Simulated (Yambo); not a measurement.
```
GaAlN2
1.0
    3.08011     0.00000     0.00000
    0.00000     3.08011     0.00000
    0.00000     0.00000     4.33542
N Al Ga
2 1 1
Direct
  0.50000   0.00000   0.73948
  0.00000   0.50000   0.26052
  0.50000   0.50000   0.50000
  0.00000   0.00000   0.00000
```

Response from Yambo on PBE (stringent potentials; Quantum ESPRESSO, PseudoDojo norm-conserving, 114 Ry, scalar-relativistic) bands: 10×10×8 mesh, 41 bands, 4 Ry local-field block, 0.2 eV broadening.

Problem. Give the static electronic dielectric constant without and with local fields along each axis.

Solution. 
```json
[
 {"field along": "x", "ε(0), independent particles": "5.07", "ε(0), RPA with local fields": "4.81", "refractive index √ε": "2.19"},
 {"field along": "z", "ε(0), independent particles": "5.09", "ε(0), RPA with local fields": "4.80", "refractive index √ε": "2.19"}
]
```
Electronic (clamped-ion) response only. PBE gaps are usually too small, which raises these values. Convergence of the RPA response with its 10×10×8 mesh was not tested. x, y and z are Cartesian axes of the cell as given.

Spin-orbit coupling is not included.

Geometry strained from the cell relaxed with PBEsol, atoms relaxed again.

The structure is a Materials Project entry; no match was found in the copy of COD used, and its stability was not checked.
